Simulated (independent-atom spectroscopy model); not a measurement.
# X-ray reflectivity of B₄C / SrTiO₃

Calculated: specular X-ray reflectivity by Parratt recursion with Névot-Croce roughness and Henke factors; no beam divergence or background; θ is the grazing angle of incidence, not 2θ. Photon energy 17479.3 eV; layers from the top.

```csv
layer,density (g/cm³),thickness (nm),roughness of its top (nm)
B₄C,2.15,4.09,0.37
SrTiO₃,5.12,substrate,0.78
```

(θ (°), log₁₀ R): (0.100, -0.02), (0.150, -0.63), (0.200, -2.06), (0.250, -3.36), (0.300, -3.85), (0.350, -3.46), (0.400, -3.42), (0.450, -3.52), (0.500, -3.71), (0.550, -3.97), (0.600, -4.32), (0.650, -4.74), (0.700, -5.21), (0.750, -5.52), (0.800, -5.52), (0.850, -5.48), (0.900, -5.50), (0.950, -5.59), (1.000, -5.74), (1.050, -5.92), (1.100, -6.11), (1.150, -6.30), (1.200, -6.46), (1.250, -6.60), (1.300, -6.73), (1.350, -6.85), (1.400, -6.98), (1.450, -7.12), (1.500, -7.26), (1.550, -7.41), (1.600, -7.56), (1.650, -7.71), (1.700, -7.85), (1.750, -8.00), (1.800, -8.15), (1.850, -8.30), (1.900, -8.45), (1.950, -8.61), (2.000, -8.77), (2.050, -8.92)

The reflectivity stays below one half from 0.15° on. Away from its ends the grid shows 2 minima deeper than 0.02 in log₁₀ R, and log₁₀ R is -8.9 at 2.05°.
